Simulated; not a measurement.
TiPbO₃:
```
CELL_PARAMETERS angstrom
      3.86053     0.00000     0.00000
      0.00000     3.86053     0.00000
      0.00000     0.00000     4.25941
ATOMIC_POSITIONS crystal
  Ti 0.50000 0.50000 0.46583
  Pb 0.00000 0.00000 0.00594
  O  0.50000 0.50000 0.87941
  O  0.50000 0.00000 0.37740
  O  0.00000 0.50000 0.37740
```

Relaxed with PBEsol. Special points in fractions of this cell's reciprocal vectors: Γ (0.000, 0.000, 0.000); X (0.000, 0.500, 0.000); M (0.500, 0.500, 0.000); Z (0.000, 0.000, 0.500); R (0.000, 0.500, 0.500); A (0.500, 0.500, 0.500).

Problem. List the band energies nearest the valence-band maximum at these points for PBEsol in a plane-wave PAW code.

Solution. In eV from the valence-band maximum; about four levels below and three above (degenerate sets whole), none deeper than 8.9 eV; points with the same levels are listed once.

| k | below | above |
|---|---|---|
| Γ | -2.09 -2.07 -1.46 -1.46 | 1.70 3.03 3.03 |
| X | -2.38 -2.26 -1.98 0.00 | 2.89 3.17 3.23 |
| M | -2.96 -2.96 -2.26 -1.97 -0.58 | 3.05 3.36 3.36 |
| Z | -2.21 -1.36 -1.36 -0.66 | 1.70 2.64 3.67 3.67 |
| R | -2.87 -2.10 -1.12 -0.99 | 3.01 3.58 3.71 |
| A | -3.92 -0.95 -0.95 -0.60 | 3.26 3.26 3.72 |

Space group P4mm. The PBEsol relaxation kept the symmetry of its start. No spin polarisation was allowed. Scalar-relativistic: spin–orbit coupling is off unless named, which matters more the heavier the elements.

Potentials: the later of the program's two PAW sets.
